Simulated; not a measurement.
BeO (4H polytype, P6_3mc), relaxed and computed with several functionals (plane waves, PAW). Much of their spread follows the volume that each gives.

| functional | V (Å³/atom) | B₀ by P(V) fit (GPa) |
|---|---|---|
| HSE06 | 6.80 | ? |
| LDA | 6.65 | 232 |
| r²SCAN | 6.84 | 225 |
| PBE | 7.01 | 209 |

Task: Fit a straight line to ln B₀ against ln V and predict the withheld value.

Result: Least squares on the 3 shown rows: ln B₀ = -1.96 × ln V + (9.168), with a scatter of 1 %. For HSE06 this gives 224. The run itself gave 228, slightly above the line. With two parameters fitted to three rows, the scatter understates the line's uncertainty, so this small difference doesn't show that HSE06 departs from the trend.

This is a hypothetical 4H stacking (Be on 2a, Be on 2b, O on 2a, O on 2b), not the usual ambient phase, wurtzite, which has the same space group. All cells were relaxed under the symmetry of their starts (and spin orders); stability against distortions was not tested throughout.

Potentials: the later of the program's two PAW sets.

The program is a plane-wave DFT code.
